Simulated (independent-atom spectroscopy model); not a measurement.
## EuZn₂P₂: electron backscattering and penetration

Material: EuZn₂P₂, density 5.79 g/cm³ (from a DFT-relaxed cell). Simulated by single-scattering Monte Carlo in a thick homogeneous target (6000 tracks per energy, so values carry statistical noise): Dirac partial-wave elastic cross sections of free atoms and continuous slowing down by the Joy-Luo formula, without straggling or secondary electrons. Tracks are followed down to 3 % of the beam energy or 100 eV, whichever is larger.

Beam tilt 0° from the normal.

| beam (keV) | backscatter coefficient | mean exit energy / beam energy | depth holding 99 % of tracks (nm) | median deposition depth (nm) | radius holding 90 % of exits (nm) |
| --- | --- | --- | --- | --- | --- |
| 3 | 0.32 | 0.70 | 84 | 26 | 41 |
| 5 | 0.34 | 0.71 | 180 | 55 | 89 |
| 30 | 0.35 | 0.72 | 3100 | 950 | 1700 |

Run: 1.3 s of CPU time on 1 thread of Intel(R) Xeon(R) Processor @ 2.60GHz (shared host), peak memory 0.87 GiB.
